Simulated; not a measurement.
# NbS2F: competing structures

Theory: DFT PBE, scalar-relativistic, plane waves, PAW. Settings: cutoff 420 eV, Γ-centred meshes spaced at most about 0.3 Å⁻¹, and about 0.25 Å⁻¹ or finer for metals (2π included), Gaussian smearing. No spin polarisation.

Formation energies are uncorrected and refer to the elements' standard structures at the same level (F₂ as a molecule).

All energies are static (0 K, no zero-point motion). The comparison covers the computed candidates alone. No dispersion correction is applied, so the spacing and binding between layers, chains or molecules are poorly described (Cm), and this can change margins and order among such cells. Kohn–Sham gaps at this level usually fall short of measured ones. The zero gap of P4/mmm, P6/mmm may come from the functional, which often closes small gaps. The reference form of S is held partly by dispersion forces, which this level lacks.

Invented guesses were relaxed alike, and ends that match in structure were merged. ΔE counts from the first row. Coordination counts F or S atoms around Nb (for each partner element, those within 1.25 times its shortest distance or 1.15 times the sum of covalent radii, where it is the nearest in units of that sum or under 1.3; a slash parts the counts of unlike sites).

| # | reached from | type and space group | atoms | Å³/atom | coordination | ΔE (meV/atom) | gap on mesh (eV) |
| --- | --- | --- | --- | --- | --- | --- | --- |
| 1 | VO2F type (Cm) | Cm (No. 8) | 4 | 32.9 | Nb 4 | 0 | 1.83 |
| 2 | random cell | I4_1md (No. 109) | 8 | 28.7 | Nb 5 | 10 | 0.63 |
| 3 | NbO2F type (Amm2) | Amm2 (No. 38) | 8 | 25.1 | Nb 5/6 | 48 | 0.08 |
| 4 | random cell | P4/mmm (No. 123) | 4 | 23.3 | Nb 6 | 63 | 0.00 |
| 5 | random cell | P6/mmm (No. 191) | 4 | 17.9 | Nb 8 | 111 | 0.00 |

The lowest: Space group Cm (No. 8), monoclinic, a = 12.676 Å, b = 3.832 Å, c = 6.140 Å, β = 118.2°. Around Nb lie 1 F at 1.87 Å, 1 S at 2.15 Å and 2 S at 2.36 Å; S on its first site is surrounded by 1 Nb at 2.15 Å; around S on its second site lie 2 Nb at 2.36 Å; around F lies 1 Nb at 1.87 Å. Its energy over the elements is −1.345 eV/atom. Whether it is stable depends on the other phases of the system, which aren't compared here. An observed structure of this formula, if there is one, may be missing.

```
Nb S F
1.0
     6.33788   -1.91576    0.00000
     6.33788    1.91576    0.00000
    -2.90172    0.00000    5.41130
Nb S F
1 2 1
Direct
  0.99540 0.99540 0.96196
  0.01362 0.01362 0.63129
  0.38688 0.38688 0.96329
  0.15084 0.15084 0.22566
```

The second: Space group I4_1md (No. 109), tetragonal, a = 8.524 Å, c = 6.311 Å. Nb has 1 F at 1.89 Å, 2 S at 2.26 Å and 2 S at 2.51 Å; around S lie 1 Nb at 2.26 Å and 1 Nb at 2.51 Å; F has 1 Nb at 1.89 Å. Counting F or S atoms around Nb, the first has Nb 4 and the second has Nb 5. Cells relaxed within their symmetry can be saddle points. Some structure types and database cells were kept out of the candidates from the start, so a known form may be missing.
